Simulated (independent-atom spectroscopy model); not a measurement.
**X-ray reflectivity of TiSi₂ / HfN / MgO**

Model calculation of the specular X-ray reflectivity by Parratt recursion with Névot-Croce roughness and Henke factors; no beam divergence or background; θ is the grazing angle of incidence, not 2θ. Photon energy 17479.3 eV; layers from the top.

```csv
layer,density (g/cm³),thickness (nm),roughness of its top (nm)
TiSi₂,3.78,29.7,0.14
HfN,12.11,27.8,0.8
MgO,3.58,substrate,0.18
```

(θ (°), log₁₀ R): (0.060, -0.01), (0.070, -0.01), (0.080, -0.01), (0.090, -0.01), (0.100, -0.01), (0.110, -0.02), (0.120, -0.03), (0.130, -0.06), (0.140, -0.42), (0.150, -0.11), (0.160, -0.11), (0.170, -0.23), (0.180, -0.25), (0.190, -0.19), (0.200, -0.25), (0.210, -0.54), (0.220, -1.08), (0.230, -0.94), (0.240, -0.87), (0.250, -1.35), (0.260, -1.66), (0.270, -1.72), (0.280, -1.64), (0.290, -1.57), (0.300, -2.00), (0.310, -1.95), (0.320, -1.79), (0.330, -2.16), (0.340, -2.22), (0.350, -2.20), (0.360, -2.75), (0.370, -2.29), (0.380, -2.08), (0.390, -2.45), (0.400, -2.76), (0.410, -2.57), (0.420, -3.11), (0.430, -2.88), (0.440, -2.39), (0.450, -2.55), (0.460, -3.19), (0.470, -2.91), (0.480, -3.01), (0.490, -4.01), (0.500, -2.87), (0.510, -2.68), (0.520, -3.11), (0.530, -3.47), (0.540, -3.07), (0.550, -3.48)

The reflectivity stays below one half from 0.21° on. Away from its ends the grid shows 12 minima deeper than 0.02 in log₁₀ R, and log₁₀ R is -3.5 at 0.55°. Above the critical angle this step would barely resolve the fastest fringes.
